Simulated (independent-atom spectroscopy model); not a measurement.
Model calculation of the angle-resolved photoelectron peak ratio of a uniform film on a substrate, with effective attenuation lengths from TPP-2M inelastic mean free paths (nominal band gaps) corrected for elastic scattering by the single-scattering albedo, Dirac-Hartree-Slater cross sections, magic-angle geometry in the dipole approximation. Angles are from the surface normal. Film Ta (14.93 g/cm³) on GaAs (5.32 g/cm³), photon energy 5414.7 eV, peaks Ta 3d5/2 (film) and As 2p3/2 (substrate).

Attenuation lengths: 3.94 nm for the film peak in the film, 4.34 nm for the substrate peak in the film and 6.23 nm in the substrate.

Q: The model is R = R∞·[1 − exp(−d/(L_f cos θ))]/exp(−d/(L_s cos θ)), with L_f and L_s the lengths of the film and substrate peaks in the film, and R∞ = 4.428 the ratio of the two bulk signals. How thick is the film?

| emission angle (°) | film/substrate ratio |
| --- | --- |
| 0 | 3.89 |
| 10 | 3.97 |
| 20 | 4.23 |
| 30 | 4.72 |
| 40 | 5.59 |
| 45 | 6.27 |
| 50 | 7.22 |
| 55 | 8.61 |

A: d = 2.6 nm. At normal emission 1 − exp(−d/L_f) = 0.483 and exp(−d/L_s) = 0.549, which gives R ≈ 3.89.
